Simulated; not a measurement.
ZnSnN$_{2}$ in space group Pna2_1 (No. 33; Zn on 4a, Sn on 4a, N on 4a, N on 4a) at seven volumes, r²SCAN in a plane-wave PAW code, shape and atoms relaxed at each. One row is withheld.

```tsv
V (Å³/atom)	P (GPa)	gap on the k-mesh (eV)
12.256	17.61	0.76
12.660	10.75	0.68
13.064	4.93	0.61
13.468	0.00	0.53
13.872	-4.17	0.45
14.276	-7.72	0.37
14.680	?	?
```

### Question
Fit the shown pressures and predict the withheld one.

### Answer
Third-order Birch–Murnaghan: P = (3/2)B₀(x^(7/2) − x^(5/2))[1 + (3/4)(B′ − 4)(x − 1)] with x = (V₀/V)^(2/3). Least squares on the six rows gives V₀ = 13.468 Å³/atom, B₀ = 151.0 GPa, B′ = 4.48. At V = 14.680, x = 0.9442 and P = -10.73 GPa. The run itself gave -10.71 GPa.

### Question
Do the same for the gap.

### Answer
A parabola in y = ln(V/V₀) gives E_g = 0.53 + (-2.6)y + (-2)y² eV; at y = 0.0862 that is 0.29 eV. The run gave 0.30 eV.

The r²SCAN relaxation kept the symmetry of its start. Spin–orbit coupling is left out wherever it is not named.

Potentials: the later of the program's two PAW sets.
